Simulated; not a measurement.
Input:

Input:
```yaml
crystal:
  lattice:
    - [0.0, 3.3321347053, 3.3321347053]
    - [3.3321347053, 0.0, 3.3321347053]
    - [3.3321347053, 3.3321347053, 0.0]
  atoms:
    - { symbol: Cd, position: [0.5, 0.5, 0.5] }
    - { symbol: Cd, position: [0.75, 0.75, 0.75] }
kpoints:
  mp_grid: { grid: [11, 11, 11] }
basis: { xc_grid: 2 }
hamiltonian:
  xc: pbe
  pseudopotentials: { kind: paw }
scf:
  occupations: { method: gaussian, width: 0.1 }
relax:
  f_tol: 0.01
  max_steps: 60
  cell: { stress_tol: 0.004 }
output: { eigenvalues: true }
```

Output (shortened):

```
Pseudopotential: Cd, paw, valence charge 20
Functional definition: PBE
Crystal: 2 atoms, lattice volume = 73.994 Å³
Basis set: ecut = 420 eV, 1459 PW (Γ), exchange–correlation on 64×64×64 points (8 copies of the dense FFT grid, shifted against one another)
Bands: 24, of which v1, the nominal top of the filled ones, is band 20 counted from 1 (19 counted from 0)
Symmetry: 48 space group operations
Space group: Fd-3m (ITA 227), of the structure as read, at distance tolerance 4.2e-5 Å
k-points: 56 of 1331
SCF iter   1: F=—  HF=-16508.244900 eV  |F-HF|=—  |Δ(HF+E_count)|=         —  Δρ=6.96e-4  dr2=5.24e-4  ethr=1.77e-3  ⟨swp⟩=5.2  Hψ=5343  notcnv=0
preconditioner: auto → LDOS
SCF iter   2: F=—  HF=-16508.245873 eV  |F-HF|=—  |Δ(HF+E_count)|=   9.74e-4  Δρ=2.56e-4  dr2=9.93e-5  ethr=1.31e-6  ⟨swp⟩=2.5  Hψ=2915  notcnv=0
SCF iter   3: F=—  HF=-16508.245920 eV  |F-HF|=—  |Δ(HF+E_count)|=   4.67e-5  Δρ=3.57e-4  dr2=6.55e-5  ethr=2.48e-7  ⟨swp⟩=2.2  Hψ=2216  notcnv=0
SCF iter   4: F=—  HF=-16508.245899 eV  |F-HF|=—  |Δ(HF+E_count)|=   2.13e-5  Δρ=4.65e-5  dr2=1.64e-6  ethr=1.64e-7  ⟨swp⟩=2.1  Hψ=2194  notcnv=0
iter 5 did not close the SCF: its close was put off for the readings that it lacked (scf_convergence_deferred on its scf_iter line)
SCF iter   5: F=-16508.245901 eV  HF=-16508.245901 eV  |F-HF|=2.52e-7  |Δ(HF+E_count)|=   1.78e-6  Δρ=1.04e-5  dr2=5.04e-8  ethr=4.11e-9  ⟨swp⟩=2.0  Hψ=2009  notcnv=0
SCF iter   6: F=-16508.245901 eV  HF=-16508.245901 eV  |F-HF|=4.10e-9  |Δ(HF+E_count)|=   2.83e-7  Δρ=1.69e-6  dr2=1.27e-9  ethr=1.26e-10  ⟨swp⟩=2.6  Hψ=4854  notcnv=0
SCF 1 converged in 6 iterations: F = -16508.245901 eV  dr2 = 1.27e-9
relax step   1: F+E_penalty+E_count = -16508.24590086 eV  Δ(F+E_penalty+E_count) = +0.000e0 eV  max|allowed force component| = 9.252e-18 eV/Å  Δτ_max = 0.0000 Å  P = +0.204 GPa  Ω = 73.994 Å³  (6 SCF iters, dr2 threshold 1.00e-7 eV, accepted)
Crystal: 2 atoms, lattice volume = 74.548 Å³
iter 1 solved again at ethr=6.23e-8 eV; its pass at ethr=3.10e-3 eV (dr2=2.49e-5 eV) is discarded
SCF iter   1: F=—  HF=-16508.246323 eV  |F-HF|=—  |Δ(HF+E_count)|=         —  Δρ=2.13e-4  dr2=5.01e-5  ethr=6.23e-8  ⟨swp⟩=2.4  Hψ=6565  notcnv=0
preconditioner: auto → LDOS
SCF iter   2: F=—  HF=-16508.246317 eV  |F-HF|=—  |Δ(HF+E_count)|=   6.01e-6  Δρ=2.84e-4  dr2=4.04e-5  ethr=6.23e-8  ⟨swp⟩=2.0  Hψ=2462  notcnv=0
SCF iter   3: F=—  HF=-16508.246304 eV  |F-HF|=—  |Δ(HF+E_count)|=   1.24e-5  Δρ=3.48e-5  dr2=1.80e-6  ethr=6.23e-8  ⟨swp⟩=2.0  Hψ=2358  notcnv=0
SCF iter   4: F=—  HF=-16508.246304 eV  |F-HF|=—  |Δ(HF+E_count)|=   3.16e-8  Δρ=8.22e-6  dr2=1.07e-7  ethr=3.93e-9  ⟨swp⟩=2.0  Hψ=2011  notcnv=0
SCF iter   5: F=-16508.246305 eV  HF=-16508.246305 eV  |F-HF|=2.28e-9  |Δ(HF+E_count)|=   3.55e-8  Δρ=1.42e-6  dr2=1.56e-9  ethr=2.28e-10  ⟨swp⟩=4.7  Hψ=4418  notcnv=0
SCF 2 converged in 5 iterations: F = -16508.246305 eV  dr2 = 1.56e-9
relax step   2: F+E_penalty+E_count = -16508.24630452 eV  Δ(F+E_penalty+E_count) = -4.037e-4 eV  max|allowed force component| = 1.110e-16 eV/Å  Δτ_max = 0.0000 Å  P = +0.105 GPa  Ω = 74.548 Å³  energy of the carried Pulay correction = -1.298e-4 eV  (5 SCF …
Crystal: 2 atoms, lattice volume = 75.143 Å³
iter 1 solved again at ethr=6.13e-8 eV; its pass at ethr=3.10e-3 eV (dr2=2.45e-5 eV) is discarded
SCF iter   1: F=—  HF=-16508.246388 eV  |F-HF|=—  |Δ(HF+E_count)|=         —  Δρ=2.24e-4  dr2=5.60e-5  ethr=6.13e-8  ⟨swp⟩=3.1  Hψ=6996  notcnv=0
preconditioner: auto → LDOS
SCF iter   2: F=—  HF=-16508.246381 eV  |F-HF|=—  |Δ(HF+E_count)|=   6.03e-6  Δρ=3.00e-4  dr2=4.54e-5  ethr=6.13e-8  ⟨swp⟩=2.0  Hψ=2462  notcnv=0
SCF iter   3: F=—  HF=-16508.246367 eV  |F-HF|=—  |Δ(HF+E_count)|=   1.40e-5  Δρ=3.66e-5  dr2=2.02e-6  ethr=6.13e-8  ⟨swp⟩=2.0  Hψ=2458  notcnv=0
SCF iter   4: F=—  HF=-16508.246368 eV  |F-HF|=—  |Δ(HF+E_count)|=   4.44e-8  Δρ=8.52e-6  dr2=1.16e-7  ethr=3.54e-9  ⟨swp⟩=2.0  Hψ=2011  notcnv=0
SCF iter   5: F=-16508.246368 eV  HF=-16508.246368 eV  |F-HF|=2.33e-9  |Δ(HF+E_count)|=   4.08e-8  Δρ=1.39e-6  dr2=1.64e-9  ethr=4.84e-11  ⟨swp⟩=5.0  Hψ=5087  notcnv=0
SCF 3 converged in 5 iterations: F = -16508.246368 eV  dr2 = 1.64e-9
relax step   3: F+E_penalty+E_count = -16508.24636755 eV  Δ(F+E_penalty+E_count) = -6.303e-5 eV  max|allowed force component| = 1.434e-16 eV/Å  Δτ_max = 0.0000 Å  P = +0.004 GPa  Ω = 75.143 Å³  energy of the carried Pulay correction = -2.674e-4 eV  (5 SCF …
Crystal: 2 atoms, lattice volume = 75.143 Å³
iter 1 solved again at ethr=1.23e-8 eV; its pass at ethr=3.10e-3 eV (dr2=4.90e-6 eV) is discarded
SCF iter   1: F=—  HF=-16508.246633 eV  |F-HF|=—  |Δ(HF+E_count)|=         —  Δρ=3.38e-5  dr2=1.49e-7  ethr=1.23e-8  ⟨swp⟩=3.4  Hψ=9035  notcnv=0
preconditioner: auto → LDOS
SCF iter   2: F=—  HF=-16508.246635 eV  |F-HF|=—  |Δ(HF+E_count)|=   2.25e-6  Δρ=1.70e-5  dr2=1.32e-7  ethr=3.72e-10  ⟨swp⟩=2.0  Hψ=2460  notcnv=0
SCF iter   3: F=—  HF=-16508.246635 eV  |F-HF|=—  |Δ(HF+E_count)|=   4.57e-8  Δρ=6.84e-6  dr2=2.38e-8  ethr=3.31e-10  ⟨swp⟩=2.0  Hψ=2458  notcnv=0
SCF iter   4: F=—  HF=-16508.246635 eV  |F-HF|=—  |Δ(HF+E_count)|=   6.80e-9  Δρ=1.64e-6  dr2=1.37e-9  ethr=5.94e-11  ⟨swp⟩=2.0  Hψ=1904  notcnv=0
SCF iter   5: F=—  HF=-16508.246635 eV  |F-HF|=—  |Δ(HF+E_count)|=  3.35e-10  Δρ=2.13e-7  dr2=2.32e-11  ethr=3.43e-12  ⟨swp⟩=2.2  Hψ=2112  notcnv=0
SCF iter   6: F=—  HF=-16508.246635 eV  |F-HF|=—  |Δ(HF+E_count)|=  7.28e-12  Δρ=1.56e-8  dr2=1.57e-13  ethr=5.80e-14 (applied; sched 1.00e-12)  ⟨swp⟩=2.0  Hψ=2039  notcnv=0
SCF iter   7: F=-16508.246635 eV  HF=-16508.246635 eV  |F-HF|=3.64e-12  |Δ(HF+E_count)|=  7.28e-12  Δρ=2.24e-9  dr2=2.36e-15  ethr=1.00e-12  ⟨swp⟩=4.0  Hψ=3912  notcnv=0
SCF 4 converged in 7 iterations: F = -16508.246635 eV  dr2 = 2.36e-15
relax step   4: F+E_penalty+E_count = -16508.24663538 eV  Δ(F+E_penalty+E_count) = -2.678e-4 eV  max|allowed force component| = 1.665e-16 eV/Å  Δτ_max = 0.0000 Å  P = +0.002 GPa  Ω = 75.143 Å³  stress off target by 2.08e-3 GPa  SCF on the basis re-selected at …
basis re-selected at this cell: Δ(F+E_penalty+E_count) = -2.678e-4 eV, ΔP = -0.002 GPa vs the last step
the relaxation is at rest under the 48 symmetry operations that the run kept from its start: a minimum is not shown …
SCF converged after 7 iterations
Free energy (F): -16508.246635 eV
Harris-Foulkes:  -16508.246635 eV  (|F-HF|=3.64e-12)
Internal energy: -16508.240529 eV  (E = F + TS)
E sigma→0 (E₀):  -16508.243582 eV
Entropy (-TS):   -0.006106 eV (-3.053 meV/atom)
Fermi energy:    6.831748 eV
--- Per-component energies (eV) ---
  E_band       = -1091.175827
  E_kinetic    = 1009.465406
  E_local      = -8219.930764  (includes V_loc(G=0)·N_el)
  E_nonlocal   = 63.442247
  E_hartree    = 3787.875790
  E_xc         = -352.578862
  E_vxc        = -441.885502  (∫ρ·V_xc dr)
  E_paw        = -8164.608386  (= ΣΔE_a)
  E_vpaw       = -1078.018822  (= ΣTr[D̂ρ^β])
  E_aug_tail   = 0.000027  (compensation charges beyond the density's cutoff)
  E_ewald      = -4631.905987
  E_smearing   = -0.006106  (= −TS)
  E_closure    = 0.000000  (closes the sum)
  Σ components = -16508.246635   (vs F -16508.246635, Δ=0.00e0)
  [band-id]    e_kinetic+e_local+e_nonlocal+2·e_hartree+e_vxc+e_vpaw+e_augmentation_tail = -1091.175827   (vs E_band -1091.175827, Δ=4.95e-7)
--- Forces (eV/Å), atoms counted from 1 ---
  atom   1  Cd     0.00000000     0.00000000     0.00000000
  atom   2  Cd     0.00000000     0.00000000     0.00000000
  max |Σ_I F_I| component: 3.70e-17 eV/Å
--- Stress (GPa, compression-positive) ---
        0.002076       0.000000       0.000000
        0.000000       0.002076       0.000000
        0.000000       0.000000       0.002076
  P = ⅓ Tr σ = 0.0021 GPa (0.021 kbar)
--- Band table (eV; the first three rows and the last of 56) ---
  k-point 0: bands = ["-96.0196", "-96.0134", "-57.0819", "-57.0819", "-57.0819", "-57.0540", "-57.0540", "-57.0540", "-2.2828", "-2.2828", "-2.2828", "-2.2313", "-2.2313", "-1.6061", "-1.6061", "-1.6061", "-1.4647", "-1.4647", "0.5488", "11.0394", "11.0394", …
  k-point 1: bands = ["-96.0195", "-96.0135", "-57.0821", "-57.0821", "-57.0817", "-57.0542", "-57.0538", "-57.0538", "-2.3052", "-2.3052", "-2.2808", "-2.2016", "-2.2016", "-1.6159", "-1.6154", "-1.6154", "-1.4581", "-1.4581", "0.6381", "9.7375", "10.7710", …
  k-point 2: bands = ["-96.0192", "-96.0137", "-57.0825", "-57.0825", "-57.0811", "-57.0548", "-57.0534", "-57.0534", "-2.3303", "-2.3303", "-2.2757", "-2.1589", "-2.1589", "-1.6420", "-1.6335", "-1.6335", "-1.4453", "-1.4453", "0.9040", "8.1724", "10.3242", …
  k-point 55: bands = ["-96.0168", "-96.0162", "-57.0860", "-57.0856", "-57.0697", "-57.0663", "-57.0503", "-57.0499", "-2.4243", "-2.4073", "-2.1152", "-2.0284", "-1.9234", "-1.8570", "-1.8240", "-1.7447", "-1.3499", "-1.3335", "3.7923", "4.3628", "6.6864", …
--- Relaxed structure (3 steps of the walk, 3 accepted, 1 SCFs on fresh bases) ---
  F+E_penalty+E_count = -16508.24663538 eV   max|allowed force component| = 1.665e-16 eV/Å   (the final SCF, on the basis selected at the relaxed cell)
  cell:  # Å, volume = 75.1430 Å³
    - [0.0, 3.349290003667368, 3.349290003667368]
    - [3.349290003667368, 0.0, 3.349290003667368]
    - [3.349290003667368, 3.349290003667368, 0.0]
  atoms:
    - { symbol: Cd, position: [0.5, 0.5, 0.5] }
    - { symbol: Cd, position: [0.7499999999999999, 0.7499999999999999, 0.7499999999999999] }
```

Cost: very roughly 17 core-seconds on shared cores.

The start of the workflow was typed in or built on a structure type; neither database checked (COD, Materials Project) lists it. It is not the phase usual at ambient conditions (space group No. 194). The PBE relaxation kept the symmetry of its start; whether a distortion lowers the energy is not shown. Scalar-relativistic: spin–orbit coupling is off unless named, which matters more the heavier the elements.

Potentials: the later of the program's two PAW sets.

The program is a plane-wave DFT code.
